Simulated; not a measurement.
In DFT-r²SCAN with PAW potentials, TaMo in the rock salt structure (Fm-3m) relaxes to a = 5.311 Å. Ta has 6 nearest neighbours from 2.66 Å (octahedral); Mo has 6 nearest neighbours from 2.66 Å (octahedral). Against the elements it lies at 1.07 eV/atom, with no fitted shifts.

Electronic character: metallic (no gap). Gap from r²SCAN with spin–orbit coupling: none (metallic).

An equation-of-state fit gives a bulk modulus of 177 GPa. The relaxed-ion elastic constants in GPa are C11 = 442, C12 = 41.2, C44 = -119. Bader charges are Ta +0.54, Mo -0.54 e.

The start of the workflow was typed in or built on a structure type; neither database checked (COD, Materials Project) lists it. The rock salt cell is hypothetical: Ta and Mo are both bcc metals, and their alloys are bcc too. Symmetry was held in the r²SCAN relaxation. At this level the phase is mechanically unstable. No spin polarisation was allowed. Its formation energy is positive at this level, so it is also unstable against separation into the elements. As this level gives no gap, shear constants depend on the k-mesh and smearing (Fermi–Dirac, 0.1 eV here). The references are the lowest solids computed at this level, not always the standard phases. Spin–orbit coupling is left out wherever it is not named.

Potentials: the earlier of the program's two PAW sets. The files were generated under PBE; for other functionals the program regenerates the frozen cores, and for LDA and PBEsol the local potential too.
